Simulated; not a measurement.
**Relaxing RaTe in the WC-type structure**

The computed numbers are results of r²SCAN, scalar-relativistic (no spin polarisation) in a plane-wave PAW code at 600 eV, Γ-centred 6×6×6 mesh, 0.05 eV Gaussian smearing. The datasets are the program's generated set soft_2.

This is a trial structure: the heavier alkaline earths' oxides and chalcogenides take the rock-salt structure.

The first cell:

```
Ra Te
1.0
     5.17069    0.00000    0.00000
    -2.58535    4.47795    0.00000
     0.00000    0.00000    5.04634
Ra Te
1 1
Direct
  0.00000 0.00000 0.00000
  0.66667 0.33333 0.50000
```

The first steps of the search for zero pressure:

```tsv
run	level	k-mesh	kind	V (Å³/atom)	P (GPa)	gap on the mesh (eV)
1	PBE	4×4×4	fixed cell	58.42	-3.5	1.23
```

(1) At which volume does r²SCAN reach zero pressure?

Answer:

(1) 47.77 Å³/atom, about 18.2 % under the start.

The steps that followed:

```tsv
run	level	k-mesh	kind	V (Å³/atom)	P (GPa)	E − E(final) (meV/atom)	gap on the mesh (eV)
2	PBE	4×4×4	shape and atoms relaxed, volume fixed	58.42	-3.3	–	1.29
3	PBE	4×4×4	shape and atoms relaxed, volume fixed	57.15	-3.0	–	1.31
4	PBE	4×4×4	shape and atoms relaxed, volume fixed	54.29	-2.4	–	1.42
5	PBE	4×4×4	shape and atoms relaxed, volume fixed	51.58	-1.6	–	1.51
6	PBE	4×4×4	shape and atoms relaxed, volume fixed	49.00	-0.6	–	1.58
7	PBE	4×4×4	shape and atoms relaxed, volume fixed	47.83	0.0	–	1.59
8	r²SCAN	6×6×6	shape and atoms relaxed, volume fixed	47.83	0.0	0.0	2.00
9	r²SCAN	6×6×6	shape and atoms relaxed, volume fixed	47.64	0.1	0.0	2.00
10	r²SCAN	6×6×6	shape and atoms relaxed, volume fixed	47.77	0.0	0.0	2.00
```

The cell is relaxed to zero pressure at this level.

The final structure (symmetry read at 0.01 Å). It takes space group P-6m2 (No. 187, hexagonal). The conventional cell has a = 4.939 Å, b = 4.939 Å, c = 4.523 Å, α = 90.00°, β = 90.00°, γ = 120.00°. Around Ra (site symmetry -6m2) lie 6 Te at 3.64 Å. Te (site symmetry -6m2) is surrounded by 6 Ra at 3.64 Å. (Shells end 15 % past the nearest neighbour.)

- At the final geometry the gap, band path included, is 2.00 eV.
- The equation of state gives B0 = 27 GPa and B0′ = 4.2.
- The elastic tensor is positive definite (smallest eigenvalue 8.8 GPa).
- Against the elements' standard states, run alike and uncorrected, the formation energy is -1.88 eV/atom.
- The runs in the table took roughly 3 core-minutes.

**Reading the result.**

Formal charges Ra²⁺, Te²⁻ balance and leave closed shells on every ion, so a band insulator is expected, and the gap is 2.00 eV.

Bader charges against formal ones: Ra +1.44 (+2), Te −1.44 (−2). The cations give up 72 % of the formal charge; Bader charges stay under formal ones because the anions' density reaches into the cations' basins.

Semilocal functionals underestimate band gaps, commonly by a third or more. Scalar-relativistic only: spin–orbit splittings of the heavy atoms' levels are missing.

Hardware used for the timed run behind this: 2 threads of Arm Neoverse V1. The host was shared, and the program was a development build.
